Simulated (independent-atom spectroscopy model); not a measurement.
Simulated ion backscattering from a thin film (Rutherford cross sections with L'Ecuyer screening, mean atomic weights, no energy loss or resonances); ideal resolution, and atoms about as light as the ion give no peak. Conditions: 2.3 MeV ⁴He ions, scattering angle 165°.

Q: Which composition gives this spectrum?

```
energy (keV)  relative intensity
        1278                 2.4
        2091               100.0
```

In this model the signal per atom, relative to the largest, is 0.0365 for the peak at 1278, 1.00 for the peak at 2091.

A. HoAl
B. Ho₃Al₂
C. HoAl₃
D. Ho₂Al

A: B. Assignments: 1278 Al, 2091 Ho. Intensity over signal per atom gives Al 2.4/0.0365 ≈ 67, Ho 100.0/1.00 ≈ 100, in the ratio 2 : 3.
